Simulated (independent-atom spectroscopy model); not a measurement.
Model calculation of the angle-resolved photoelectron peak ratio of a uniform film on a substrate, with effective attenuation lengths from TPP-2M inelastic mean free paths (nominal band gaps) corrected for elastic scattering by the single-scattering albedo, Dirac-Hartree-Slater cross sections, magic-angle geometry in the dipole approximation. Angles are from the surface normal. Film TiSi₂ (3.66 g/cm³) on GaAs (5.32 g/cm³), photon energy 5414.7 eV, peaks Ti 1s (film) and As 2p3/2 (substrate).

Attenuation lengths: 0.950 nm for the film peak in the film, 6.34 nm for the substrate peak in the film and 6.23 nm in the substrate.

Q: The model is R = R∞·[1 − exp(−d/(L_f cos θ))]/exp(−d/(L_s cos θ)), with L_f and L_s the lengths of the film and substrate peaks in the film, and R∞ = 0.6203 the ratio of the two bulk signals. How thick is the film?

```tsv
emission angle (°)	film/substrate ratio
0	0.747
10	0.754
20	0.776
30	0.815
40	0.877
45	0.920
50	0.975
55	1.05
```

A: d = 2.0 nm. At normal emission 1 − exp(−d/L_f) = 0.878 and exp(−d/L_s) = 0.729, which gives R ≈ 0.747.
